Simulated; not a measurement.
The cell below belongs to a search over invented structures; it isn't taken from experiment.

Input and command of a plane-wave DFT calculation:

```yaml
crystal:
  lattice:
    - [1.76402246, -2.97367886, 0.0]
    - [1.76402246, 2.97367886, 0.0]
    - [0.0, 0.0, 7.35503613]
  atoms:
    - { symbol: Nd, position: [0.0, 0.0, 0.5] }
    - { symbol: Pt, position: [0.0, 0.0, 0.86908175] }
    - { symbol: Pt, position: [0.0, 0.0, 0.13091825] }
    - { symbol: Pt, position: [0.5, 0.5, 0.0] }
basis:
  ecutwfc: 660
kpoints:
  mp_grid: { grid: [6, 6, 3] }
hamiltonian:
  xc: pbe
  pseudopotentials:
    kind: paw
    paw: { Nd: "pseudopotentials/pbe/nc/lanthanide_3plus/Nd.nc.paw" }
scf:
  occupations: { method: gaussian, width: 0.2 }
  lower_state_search: "off"
output:
  forces: true
  stress: true
  eigenvalues: true
relax:
  adjacent_minimum: "off"
  f_tol: 0.08
  max_steps: 16
  cell: { stress_tol: 0.8 }
```

```bash
dft run input.yaml --threads 1 --pin off --max-ram 2816MiB --backend cpu --events-out ev --progress --plain --runs-dir out
```

Processor: Intel(R) Xeon(R) Platinum 8259CL CPU @ 2.50GHz (Skylake/Cascade Lake), 1 thread, on a host shared with other jobs.

**Question.** Estimate time, memory and problem size.

**Answer.** About 2.5 min, peak memory 0.48 GiB. It solves 39 bands at 26 k points (after reduction by symmetry) with about 3039 plane waves (on the last cell), in 123 SCF iterations over 17 ionic steps, the closing evaluation included.

With its 4f electrons in the core of a norm-conserving potential, the lanthanide is trivalent by construction, without f bands, f moments or other valences.
